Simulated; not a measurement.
A starting guess for Mo:

```yaml
crystal:
  lattice:
    - [-1.57500, 1.57500, 1.57500]
    - [1.57500, -1.57500, 1.57500]
    - [1.57500, 1.57500, -1.57500]
  atoms:
    - { symbol: Mo, position: [0.00000, 0.00000, 0.00000] }
```

Q: What pressure does LDA in a plane-wave PAW code find here?

A: -9.7 GPa.

Q: Cell and atoms are relaxed under the start's symmetry. What changes?

A: The volume shrinks by 3.5 % and the energy changes by -17 meV/atom; space group Im-3m. Structure at the end of this first relaxation, on a 15×15×15 k-mesh:
```yaml
crystal:
  lattice:
    - [-1.55635, 1.55635, 1.55635]
    - [1.55635, -1.55635, 1.55635]
    - [1.55635, 1.55635, -1.55635]
  atoms:
    - { symbol: Mo, position: [0.00000, 0.00000, 0.00000] }
```

The LDA relaxation kept the symmetry of its start. The run is not spin-polarised.

Potentials: the later of the program's two PAW sets.
